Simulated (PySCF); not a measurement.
A molecule has these computed properties:

```
Item                                                                                                Value
----------------------------------------------------------------------------------------------  ---------
mean static polarisability (PBE0/def2-TZVPD, PySCF; gas phase, geometry B3LYP-D3(BJ)/def2-SVP)  104 bohr³
orbital gap (PBE0/def2-TZVPD, PySCF; gas phase, geometry B3LYP-D3(BJ)/def2-SVP)                   4.24 eV
highest occupied level (B3LYP/def2-TZVPD, PySCF; gas phase, geometry PBE-D3(BJ)/def2-SVP)       -12.61 eV
mean static polarisability (B3LYP/def2-TZVPD, PySCF; gas phase, geometry PBE-D3(BJ)/def2-SVP)   105 bohr³
highest occupied level (PBE0/def2-TZVPD, PySCF; gas phase, geometry B3LYP-D3(BJ)/def2-SVP)      -12.86 eV
orbital gap (PBE/def2-TZVPD, PySCF; gas phase, geometry B3LYP-D3(BJ)/def2-SVP)                    2.40 eV
orbital gap (B3LYP/def2-TZVPD, PySCF; gas phase, geometry PBE-D3(BJ)/def2-SVP)                    3.75 eV
highest occupied level (PBE/def2-TZVPD, PySCF; gas phase, geometry B3LYP-D3(BJ)/def2-SVP)       -11.75 eV
mean static polarisability (PBE/def2-TZVPD, PySCF; gas phase, geometry B3LYP-D3(BJ)/def2-SVP)   107 bohr³
```

### Question
Which substance is it?
A) HIPb (SMILES [I][PbH])
B) H4InN (SMILES [NH2][InH2])
C) I2In+ (SMILES [I][In+][I])
D) H3IZr (SMILES [ZrH3][I])

### Answer
C, I2In+ (SMILES [I][In+][I]). The others differ: HIPb (SMILES [I][PbH]) has highest occupied level -5.77 eV (PBE/def2-TZVPD, PySCF; gas phase, geometry B3LYP-D3(BJ)/def2-TZVP) and orbital gap 1.97 eV (PBE/def2-TZVPD, PySCF; gas phase, geometry B3LYP-D3(BJ)/def2-TZVP); H4InN (SMILES [NH2][InH2]) has highest occupied level -6.99 eV (PBE0/def2-TZVPD, PySCF; gas phase, geometry PBE0-D3(BJ)/def2-TZVP) and orbital gap 5.85 eV (PBE0/def2-TZVPD, PySCF; gas phase, geometry PBE0-D3(BJ)/def2-TZVP); H3IZr (SMILES [ZrH3][I]) has highest occupied level -7.18 eV (PBE/def2-TZVPD, PySCF; gas phase, geometry B3LYP-D3(BJ)/def2-TZVP) and orbital gap 3.56 eV (PBE/def2-TZVPD, PySCF; gas phase, geometry B3LYP-D3(BJ)/def2-TZVP).
